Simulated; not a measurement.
**C in Pn-3m**

Space group Pn-3m, origin choice 1 (No. 224); a = 4.8363 Å, b = 4.8363 Å, c = 4.8363 Å, α = 90.00°, β = 90.00°, γ = 90.00°

```
atom  site  symmetry       x       y       z
----  ----  --------  ------  ------  ------
C       2a      -43m  0.0000  0.0000  0.0000
C       8e       .3m  0.1778  0.1778  0.1778
```

Question: Do the factor-group analysis of the Γ-point phonons.

Answer: Point group m-3m, 10 atoms in the primitive cell, 30 modes. Γ = A1g + Eg + T1g + 3T2g + A2u + Eu + 3T1u + T2u. Acoustic: T1u. IR active: 2T1u. Raman active: A1g + Eg + 3T2g. Silent: T1g + A2u + Eu + T2u. (Labels as in phonopy's character tables, standard setting.)

Cell and atoms are relaxed ones (PBE, not spin-polarised, no dispersion term). These elements were put into this structure type; it need not be a real phase. By spglib and pymatgen, symprec 0.01 Å.
